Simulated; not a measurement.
SiOs (CsCl type, space group No. 221), a = 2.9340 Å, b = 2.9340 Å, c = 2.9340 Å, α = 90.00°, β = 90.00°, γ = 90.00°.

Relaxed with PBEsol.

### Question
Decompose the optical modes at the zone centre into irreducible representations, and say which are infrared and Raman allowed.

### Answer
Point group m-3m: Γ_opt = T1u. Infrared: T1u. Raman: none.

### Question
Assign frequencies (DFPT, the unnamed program at the PBEsol level (PAW)).

### Answer
T1u 245 cm⁻¹.

Space group Pm-3m (CsCl type). The workflow started from a Materials Project entry (that database holds measured and hypothetical structures alike); the Crystallography Open Database copy checked does not list it. COD files the formula under space group No. 198. Its standing as an ambient phase is unchecked. Symmetry was held in the PBEsol relaxation; its stability against distortions is not shown here. The run is not spin-polarised. As this level gives no gap, phonon frequencies hold no LO–TO term and depend on the k-mesh and smearing (Fermi–Dirac, 0.1 eV here). Spin–orbit coupling is left out wherever it is not named.

Potentials: the later of the program's two PAW sets.
